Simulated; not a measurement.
LaOF:
```yaml
crystal:
  lattice:
    - [4.04006, 0.00000, 0.00000]
    - [0.00000, 4.04006, 0.00000]
    - [0.00000, 0.00000, 5.77792]
  atoms:
    - { symbol: La, position: [0.50000, 0.00000, 0.71610] }
    - { symbol: La, position: [0.00000, 0.50000, 0.28390] }
    - { symbol: O, position: [0.00000, 0.00000, 0.50000] }
    - { symbol: O, position: [0.50000, 0.50000, 0.50000] }
    - { symbol: F, position: [0.50000, 0.50000, 0.00000] }
    - { symbol: F, position: [0.00000, 0.00000, 0.00000] }
```

Relaxed with PBEsol.

Question: Give the optical modes at the zone centre with their infrared activity from DFPT, PBEsol in a plane-wave PAW code.

Answer: Transverse frequencies, without the LO–TO term; a row sums one degenerate level.

```csv
ω (cm⁻¹),degeneracy,IR ((D/Å)²/amu),activity,symmetry
124,2,0.00,IR-inactive,Eg
158,2,11.19,IR,Eu
166,1,0.00,IR-inactive,B1g
222,1,17.85,IR,A2u
223,1,0.00,IR-inactive,A1g
259,2,0.00,IR-inactive,Eg
294,2,55.63,IR,Eu
351,1,0.00,IR-inactive,B1g
430,2,0.00,IR-inactive,Eg
487,1,3.98,IR,A2u
```

Question: How high does the top mode go among those that the LO–TO term moves?

Answer: 527 cm⁻¹ for q along x, 527 cm⁻¹ for q along y, 539 cm⁻¹ for q along z.

Space group P4/nmm. The workflow started from a Materials Project entry (that database holds measured and hypothetical structures alike); the Crystallography Open Database copy checked does not list it. COD files the formula under space group No. 166, so this cell is another polymorph or a model. Whether it is the stable phase at ambient conditions was not checked. The PBEsol relaxation kept the symmetry of its start; phonons on a q-mesh show no instability. Scalar-relativistic: spin–orbit coupling is off unless named, which matters more the heavier the elements.

Potentials: the later of the program's two PAW sets.
